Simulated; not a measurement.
**HfH2, vacancy hop by nudged elastic band**

The input file (plane waves):

```yaml
crystal:
  lattice:
    - [-3.477876, 3.477876, 4.360844]
    - [3.477876, -3.477876, 4.360844]
    - [3.477876, 3.477876, -4.360844]
  atoms:
    - { symbol: H, position: [0.37052138, 0.12611297, 0.24515282] }
    - { symbol: H, position: [0.12645944, 0.37681614, 0.25362485] }
    - { symbol: H, position: [0.37688937, 0.12731575, 0.75060664] }
    - { symbol: H, position: [0.12679696, 0.37449103, 0.75037045] }
    - { symbol: Hf, position: [0.0033436, -0.00444422, 0.49671429] }
    - { symbol: H, position: [0.37178456, 0.62842615, 0.2447342] }
    - { symbol: H, position: [0.12665551, 0.88042942, 0.25371716] }
    - { symbol: Hf, position: [0.00538295, 0.50490063, 0.00232205] }
    - { symbol: H, position: [0.37370732, 0.62107746, 0.74747803] }
    - { symbol: H, position: [0.127505, 0.87381558, 0.75050435] }
    - { symbol: Hf, position: [-0.00838794, 0.49549781, 0.49185625] }
    - { symbol: H, position: [0.88118161, 0.12080858, 0.2498418] }
    - { symbol: H, position: [0.62635353, 0.37409177, 0.24986468] }
    - { symbol: Hf, position: [0.50221786, 0.00120591, 0.00012793] }
    - { symbol: H, position: [0.87339822, 0.12828884, 0.75147306] }
    - { symbol: H, position: [0.61714556, 0.37565911, 0.75081454] }
    - { symbol: Hf, position: [0.50721967, 0.00382748, 0.5052702] }
    - { symbol: H, position: [0.87381213, 0.62524644, 0.249446] }
    - { symbol: H, position: [0.62453697, 0.87728958, 0.25196592] }
    - { symbol: Hf, position: [0.50498102, 0.50354406, 0.00930497] }
    - { symbol: H, position: [0.87481326, 0.62471684, 0.75309541] }
    - { symbol: H, position: [0.62376296, 0.87741937, 0.74558287] }
    - { symbol: Hf, position: [0.50128256, 0.49837701, 0.50047982] }
kpoints:
  mp_grid: { grid: [3, 3, 3] }
magnetization:
  spin_polarized: false
scf:
  occupations: { method: cold, width: 0.15 }
hamiltonian:
  pseudopotentials: { kind: paw }
  xc: pbe
basis:
  ecutwfc: 420
neb:
  images: 3
  relax_end_points: true
  climbing: true
  f_tol: 0.05
  max_iterations: 40
  order_check: false
  final_atoms:
    - { symbol: H, position: [0.37052138, 0.12611297, 0.24515282] }
    - { symbol: H, position: [0.12645944, 0.37681614, 0.25362485] }
    - { symbol: H, position: [0.37688937, 0.12731575, 0.75060664] }
    - { symbol: H, position: [0.12679696, 0.37449103, 0.75037045] }
    - { symbol: Hf, position: [-0.0027629, -0.00257228, -0.00100352] }
    - { symbol: H, position: [0.37178456, 0.62842615, 0.2447342] }
    - { symbol: H, position: [0.12665551, 0.88042942, 0.25371716] }
    - { symbol: Hf, position: [0.00538295, 0.50490063, 0.00232205] }
    - { symbol: H, position: [0.37370732, 0.62107746, 0.74747803] }
    - { symbol: H, position: [0.127505, 0.87381558, 0.75050435] }
    - { symbol: Hf, position: [-0.00838794, 0.49549781, 0.49185625] }
    - { symbol: H, position: [0.88118161, 0.12080858, 0.2498418] }
    - { symbol: H, position: [0.62635353, 0.37409177, 0.24986468] }
    - { symbol: Hf, position: [0.50221786, 0.00120591, 0.00012793] }
    - { symbol: H, position: [0.87339822, 0.12828884, 0.75147306] }
    - { symbol: H, position: [0.61714556, 0.37565911, 0.75081454] }
    - { symbol: Hf, position: [0.50721967, 0.00382748, 0.5052702] }
    - { symbol: H, position: [0.87381213, 0.62524644, 0.249446] }
    - { symbol: H, position: [0.62453697, 0.87728958, 0.25196592] }
    - { symbol: Hf, position: [0.50498102, 0.50354406, 0.00930497] }
    - { symbol: H, position: [0.87481326, 0.62471684, 0.75309541] }
    - { symbol: H, position: [0.62376296, 0.87741937, 0.74558287] }
    - { symbol: Hf, position: [0.50128256, 0.49837701, 0.50047982] }
```

Run with:

```bash
dft run input.yaml --threads 4 --pin off --max-ram 8192MiB --backend cpu --events-out ev --progress --plain --runs-dir out
```

Origin of the cell: a database entry, scaled a little.

The cell is 2×2×2 cells of HfH2 with one Hf taken out; atom 5 (Hf) hops into the empty site, 3.26 Å away before the end points are relaxed. All atoms were shaken by about 0.02 Å first.

Output (shortened):

```
Warning: neb: disabling space-group detection — the band's intermediate images generally break the endpoint symmetry, so no spatial operation reduces the k-mesh or symmetrises the density, ex […]
Pseudopotentials: kind: paw
Pseudopotential: H, paw, valence charge 1, recommended cutoff 420 eV (normal), H.paw
Pseudopotential: Hf, paw, valence charge 26, recommended cutoff 420 eV (normal), Hf.paw
Functional definition: PBE
  exchange = pbe_x(kappa = kappa, mu = beta*pi^2/3)
  correlation = pbe_c(beta = beta)
parallel-image band execution: 3 concurrent image workers
NEB image 0
Crystal: 23 atoms, lattice volume = 210.988 Å³
Basis set: ecut = 420 eV, 4115 PW (Γ), exchange–correlation on 90×90×90 points (8 copies of the dense FFT grid, shifted against one another)
Bands: 122, of which v1, the nominal top of the filled ones, is band 99 counted from 1 (98 counted from 0)
[… 6 lines left out …]
Initial density: superposition of atomic densities (neutral atoms: chi_scale 0, normalization atom), corrected by the library's trained network
Functional: x = pbe(κ = 0.804, μ = 0.219515), c = pbe(β = 0.066725)
SCF iter   1: F=—  HF=-110312.949802 eV  Δρ=4.16e-3  dr2=5.74e-2  defer=4
SCF iter   2: F=—  HF=-110312.940986 eV  S|Δr|=    0.00e0  Δρ=1.18e-3  dr2=2.01e-3  defer=4
SCF iter   3: F=—  HF=-110312.941440 eV  S|Δr|=    0.00e0  Δρ=5.07e-4  dr2=7.43e-4  defer=4
[… 2 lines left out …]
SCF iter   6: F=—  HF=-110312.941027 eV  S|Δr|=    0.00e0  Δρ=2.28e-5  dr2=1.27e-6  defer=4
SCF iter   7: F=—  HF=-110312.941027 eV  S|Δr|=    0.00e0  Δρ=6.83e-6  dr2=1.70e-7  defer=4
SCF iter   8: F=-110312.941026 eV  HF=-110312.941026 eV  S|Δr|=    0.00e0  Δρ=2.27e-6  dr2=1.95e-8
NEB iter   1: max|band force component| = 1.400e1 eV/Å  barrier→ = 12.2336 eV  barrier← = 12.2336 eV  Δτ_max = 0.2000 Å  (47 SCF iters)
NEB iter   2: max|band force component| = 7.141e0 eV/Å  barrier→ = 6.8054 eV  barrier← = 6.8054 eV  Δτ_max = 0.2000 Å  (27 SCF iters)
NEB iter   3: max|band force component| = 3.107e0 eV/Å  barrier→ = 4.8210 eV  barrier← = 4.8210 eV  Δτ_max = 0.1949 Å  (26 SCF iters)
NEB iter   4: max|band force component| = 9.547e-1 eV/Å  barrier→ = 3.4897 eV  barrier← = 3.4897 eV  Δτ_max = 0.1949 Å  (24 SCF iters)
NEB iter   5: max|band force component| = 5.980e-1 eV/Å  barrier→ = 3.0844 eV  barrier← = 3.0844 eV  Δτ_max = 0.0782 Å  (24 SCF iters)
NEB iter   6: max|band force component| = 2.823e-1 eV/Å  barrier→ = 2.9750 eV  barrier← = 2.9750 eV  CI = image 2  Δτ_max = 0.0390 Å  (21 SCF iters)
NEB iter   7: max|band force component| = 6.044e-2 eV/Å  barrier→ = 2.9417 eV  barrier← = 2.9417 eV  CI = image 2  Δτ_max = 0.0236 Å  (19 SCF iters)
NEB iter   8: max|band force component| = 1.939e-2 eV/Å  barrier→ = 2.9367 eV  barrier← = 2.9367 eV  CI = image 2  Δτ_max = 0.0000 Å  (18 SCF iters)
--- NEB band (5 images, 8 band iterations, 206 SCF iterations, 49 more in tests of the images' electronic states and relaxations of end points) ---
  forward barrier  = 2.936681 eV
  backward barrier = 2.936673 eV
  lagrangian_above_aufbau_ev (what the smearing adds, to first order; not taken off the barriers): saddle image -0.000253 eV, end points -0.001822 and -0.001818 eV
  climbing image's point = of an order that was not read
  energies are F+E_penalty+E_count in eV, relative to image 0
  image     s (Å)  Δ vs image 0  max|band force component| (eV/Å)
      0    0.0000      0.000000                                 —
      1    1.0288      1.424412                          1.427e-2
  *   2    2.0575      2.936681                          1.939e-2
      3    3.0874      1.426137                          1.356e-2
      4    4.1175      0.000008                                 —
```

The converged band:

| image | path over all atoms (Å) | ΔF (eV) | Hf x | y | z (Å) |
| --- | --- | --- | --- | --- | --- |
| 0 | 0.00 | 0.000 | 1.74 | 1.74 | -2.18 |
| 1 | 1.03 | 1.424 | 1.41 | 1.41 | -1.68 |
| 2 | 2.06 | 2.937 | 0.87 | 0.87 | -1.09 |
| 3 | 3.09 | 1.426 | 0.33 | 0.33 | -0.49 |
| 4 | 4.12 | 0.000 | 0.00 | 0.00 | 0.00 |

Highest image (2), forces in eV/Å:

```xyz
23
Lattice="-3.478 3.478 4.361 3.478 -3.478 4.361 3.478 3.478 -4.361" Properties=species:S:1:pos:R:3:forces:R:3 pbc="T T T" image=2
H     0.101    1.750    0.899    0.000    0.007   -0.001
H     1.753    0.099    0.899    0.007    0.000   -0.001
H     1.663    3.303   -1.057   -0.011   -0.008   -0.007
H     3.305    1.660   -1.057   -0.008   -0.011   -0.007
Hf    0.872    0.870   -1.087    0.000    0.000    0.000
H     1.643    0.097    3.274    0.003   -0.003    0.000
H     3.045   -1.303    3.273    0.014   -0.014    0.001
Hf    1.569   -1.701    2.146   -0.004    0.017    0.019
H     3.521    1.698    1.094   -0.006    0.006    0.000
H     5.259   -0.041    1.095   -0.001    0.001   -0.001
Hf    3.651   -0.039    0.041    0.003   -0.017   -0.019
H    -1.301    3.043    3.273   -0.015    0.014    0.001
H     0.100    1.641    3.274   -0.003    0.003    0.000
Hf   -1.698    1.567    2.146    0.018   -0.004    0.019
H    -0.039    5.257    1.095    0.001   -0.001   -0.001
H     1.700    3.518    1.094    0.006   -0.006    0.000
Hf   -0.037    3.649    0.042   -0.017    0.003   -0.019
H    -0.010    1.640    5.649   -0.007    0.000    0.002
H     1.642   -0.012    5.649    0.000   -0.007    0.002
Hf   -0.017   -0.020    4.420    0.014    0.014   -0.009
H     1.915    3.556    3.246    0.009    0.010    0.007
H     3.558    1.913    3.246    0.010    0.009    0.007
Hf    1.760    1.758    2.129   -0.014   -0.014    0.009
```

Barrier of this path: 2.94 eV forwards, 2.94 eV backwards, after 8 band iterations.

Caveats: no moments, though an odd count or open d shells may carry them; no spin-orbit coupling, though heavy elements are present; the k mesh is coarse if the cell is a metal; a small cell with a neutral vacancy and no spin, whose shape can make like sites unlike; the cell is held at a rescaled volume, and strain moves barriers; the hop was drawn among near neighbours and need not be the easiest path; few images and a loose tolerance, and neither the top nor the ends were tested for their order.

Time: 4.1 min on 4 threads of Intel(R) Xeon(R) 6975P-C (Granite Rapids) (shared host), peak memory 1.8 GiB, from the program's own first density.
